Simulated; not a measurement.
# All-electron runs on Pt

Structure: Pt in a generated model structure, space group P-1, 2 atoms, 24.77 Å³ an atom.

```
Pt
1.0
    -3.01816    0.02593    2.97540
    -0.11463    2.85334    2.88669
    -3.00745    2.93133    0.03664
Pt
2
Cartesian
  -3.1273 1.6976 1.3829
  -4.3244 3.3615 3.1001
```

Method: PBE, scalar-relativistic, point nuclei, basis target 0.25 meV an atom; all-electron full-potential LAPW. Sampling: 2×2×2 (shift 0.5, 0.5, 0.5) k-points, Fermi–Dirac smearing of 0.15 eV. No spin polarisation. The k mesh is very coarse, so the numbers hold for this mesh alone. Sphere radii are typed in some runs and not in others. Atoms are numbered as listed.

```
atom  Fx (eV/Å)  Fy (eV/Å)  Fz (eV/Å)
 Pt1     10.381     10.733     10.545
 Pt2    -10.381    -10.733    -10.545
```

Pressure 32.00 GPa; stress xx yy zz yz xz xy (GPa, compression positive): 30.15 33.65 32.21 42.32 43.32 44.48.

Problem. Switch to Dirac core shells (Pt 2p 3d 3p) and a basis target of 0.025 meV, geometry and mesh held. What moves?

Solution. The pressure goes from 32.00 to 32.10 GPa (+0.095), and the forces change by 0.023 eV/Å (r.m.s. over the atoms).

Timing: of two timed runs behind this (PBE single point; inputs of 2 atoms), the shorter took 14 s of wall time and the longer 40 s, on one thread (processor not recorded). Launch command: `dft run in.yaml --backend cpu --pin off --plain --threads 1 --events-out e.ndjson --runs-dir o`. The hosts were shared, so the times are rough. The program was a development build.
